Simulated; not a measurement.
**ThZr3**

Method: PBEsol, scalar-relativistic; no spin polarisation; PAW, 420 eV, Γ-centred 10×10×4 mesh, 0.05 eV Gaussian smearing. The datasets are the program's generated set soft_2.

```
CELL_PARAMETERS angstrom
3.23345 0.00000 0.00000
0.00000 3.23345 0.00000
0.00000 0.00000 9.26302
ATOMIC_POSITIONS crystal
Th 0.00000 0.00000 0.00000
Zr 0.50000 0.50000 0.73661
Zr 0.00000 0.00000 0.50000
Zr 0.50000 0.50000 0.26339
```

The chain of runs began from a structure of the Materials Project database, expanded in volume; all values here are this work's own. Such entries can be computed or ordered models and not known phases.

Question: Which orbitals carry the states at the Fermi level, and how many states are there?

Answer: Within 0.1 eV of it: Zr 4d 64 %, Th 6d 18 %, Th 5f 9 % (shares among the projected shells; no valence p shell of Zr is among them; no valence p shell of Th is among them). The density of states at the Fermi level is about 5.1 states/eV per cell, averaged over 0.3 eV.

Density of states (tetrahedra, averaged over 0.3 eV; states/eV per cell of 4 atoms; energy in eV from the Fermi level; projections on Löwdin-orthogonalised atomic orbitals, summed over sites):

| E | total | Zr 4d | Th 6d | Zr 5s | Th 5f | Th 7s |
| --- | --- | --- | --- | --- | --- | --- |
| -5.50 | 0.00 | 0.00 | 0.00 | 0.00 | 0.00 | 0.00 |
| -5.20 | 0.10 | 0.00 | 0.00 | 0.07 | 0.00 | 0.02 |
| -4.90 | 0.23 | 0.00 | 0.00 | 0.16 | 0.00 | 0.03 |
| -4.60 | 0.32 | 0.00 | 0.01 | 0.24 | 0.00 | 0.04 |
| -4.30 | 0.40 | 0.01 | 0.01 | 0.28 | 0.00 | 0.05 |
| -4.00 | 0.52 | 0.03 | 0.02 | 0.35 | 0.00 | 0.07 |
| -3.70 | 0.72 | 0.07 | 0.07 | 0.43 | 0.00 | 0.08 |
| -3.40 | 1.30 | 0.23 | 0.30 | 0.56 | 0.01 | 0.11 |
| -3.10 | 2.38 | 0.67 | 0.67 | 0.74 | 0.02 | 0.15 |
| -2.80 | 3.38 | 1.35 | 0.78 | 0.85 | 0.04 | 0.19 |
| -2.50 | 4.20 | 2.14 | 0.82 | 0.75 | 0.05 | 0.25 |
| -2.20 | 5.77 | 3.17 | 1.40 | 0.63 | 0.10 | 0.26 |
| -1.90 | 5.02 | 3.08 | 1.12 | 0.31 | 0.11 | 0.23 |
| -1.60 | 4.64 | 3.15 | 0.84 | 0.19 | 0.15 | 0.15 |
| -1.30 | 4.98 | 3.56 | 0.82 | 0.14 | 0.20 | 0.08 |
| -1.00 | 5.21 | 3.54 | 0.96 | 0.15 | 0.29 | 0.05 |
| -0.70 | 5.39 | 3.65 | 0.93 | 0.21 | 0.32 | 0.04 |
| -0.40 | 4.68 | 3.10 | 0.76 | 0.23 | 0.34 | 0.03 |
| -0.10 | 4.68 | 2.92 | 0.81 | 0.25 | 0.40 | 0.04 |
| 0.20 | 6.12 | 3.81 | 0.97 | 0.35 | 0.59 | 0.06 |
| 0.50 | 6.29 | 3.69 | 0.97 | 0.33 | 0.82 | 0.10 |
| 0.80 | 6.65 | 4.21 | 0.75 | 0.24 | 0.98 | 0.12 |

Scalar-relativistic only: spin–orbit splittings of the heavy atoms' levels are missing.

The PBEsol single point behind this (4 atoms in its input) took 8.7 s (wall time) on 4 threads (processor not recorded). The program was a development build.
